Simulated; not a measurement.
**How strongly do electrons dress and bind?**

A short materials screen. Mass, the two dielectric constants and the optical phonon energy fix how deep a simple donor lies and how strongly polar phonons hold a carrier back.

The yardstick is AlN. Crystals with one conduction valley at Γ, taken as parabolic; one longitudinal optical mode (the highest); isotropic averages.

Data:

Where the numbers come from: electron mass: r²SCAN, band-edge curvature, harmonic mean of principal masses; ε∞, ε₀: LDA, linear response, mean over directions (which differ by under 30 %); LO phonon energy: LDA, linear response at the zone centre; gap: HSE06, on its own or a semilocal cell; conduction minimum: r²SCAN, band path. Cells of the HSE06 gaps: the r²SCAN cell for Cd2SeS (P3m1, hP4), GaAlN2 (P-4m2, tP4); its own cell for AlN, α-cristobalite SiO2.

The figures follow from the printed values by these rules: polar strength s = 1/ε∞ − 1/ε₀; α = s √(13606 meV × m/ħω_LO); donor depth = 13606 meV × m/ε₀²; radius = 0.0529 nm × ε₀/m.

| crystal | electron mass (mₑ) | ε∞ | ε₀ (static) | ħω_LO (meV) | E_g (eV) | conduction minimum | 1/ε∞ − 1/ε₀ | Fröhlich α | donor depth (meV) | donor radius (nm) |
|---|---|---|---|---|---|---|---|---|---|---|
| Cd2SeS (P3m1, hP4) | 0.13 | 7.30 | 10.4 | 37 | 1.70 | Γ | 0.04083 | 0.28 | 16 | 4.2 |
| GaAlN2 (P-4m2, tP4) | 0.26 | 5.08 | 9.11 | 103 | 4.16 | Γ | 0.08708 | 0.51 | 43 | 1.9 |
| AlN (wurtzite), reference | 0.31 | 4.47 | 8.53 | 114 | 5.62 | Γ | 0.1065 | 0.65 | 58 | 1.5 |
| α-cristobalite SiO2 | 0.53 | 2.32 | 4.12 | 154 | 7.40 | Γ | 0.1883 | 1.3 | 420 | 0.41 |

Runs started from generated or typed cells of the structure named: AlN. No claim is made that these are known or stable phases: Cd2SeS (P3m1, hP4); GaAlN2 (P-4m2, tP4). Spin–orbit coupling is left out unless named; in separate runs it moves the gap by Cd2SeS (P3m1, hP4) −0.10 eV (r²SCAN); it moves the gap of GaAlN2 (P-4m2, tP4) by under 0.05 eV.

Worked example:

Arithmetic for α-cristobalite SiO2:

s = 1/2.32 − 1/4.12 = 0.1883; α = 0.1883 × √(13606 × 0.53/154) = 1.3; donor depth: 13606 × 0.53/4.12² = 420 meV; donor radius: 0.0529 × 4.12/0.53 = 0.41 nm.

Result:

By Fröhlich α (weakest coupling first): Cd2SeS (P3m1, hP4) (0.28 ± 0.043), GaAlN2 (P-4m2, tP4) (0.51 ± 0.053), AlN (0.65 ± 0.064), α-cristobalite SiO2 (1.3 ± 0.14). The ± follows from allowances picked for this note (electron mass 12 %, ε∞ 3 %, ε₀ 4 %, LO phonon energy 3 %), carried to first order and added in quadrature; ≈ joins neighbours closer than their two ± added in quadrature. On this figure 2 of 3 candidates do clearly better than the reference.

Caveats:

With several polar modes the single highest one understates α. Where the radius is under about 1.5 nm the hydrogenic model fails. HSE06 gaps come from coarse meshes and special points. Where several phases of a formula are at hand, those over 0.1 eV/atom above the lowest were not drawn (by r²SCAN where it compared them, else by the largest value; a layered or molecular lowest phase counts only with a dispersion term); other phases could lie lower still. Crystals of Pb, Bi, Tl or Hg, those whose gap spin–orbit coupling moves by over 0.3 eV, and those of Te, I or Sb with no such test at hand were not drawn. The rows are a sample and no shortlist: familiar crystals first, some related and some not, whatever their agreement with measurement; tables with many equal figures were not kept. Limits of the draw: one valley at Γ, gap over 0.5 eV, mass under 2 mₑ, ε₀ under 80 and over 1.02 ε∞; for ε, a gap over 0.5 eV at its level, values under 300, no layered crystals; for masses, a gap over 0.6 eV at their level; no unfamiliar magnets, and cubic perovskites only if shown or known to be stable. As a rule kept out of such tables: 4f compounds, open-shell compounds run without a Hubbard term, cells found unstable in the tests at hand, cells close to a higher symmetry, and runs set to a pressure or over 12 % in volume from the crystal's fullest run.
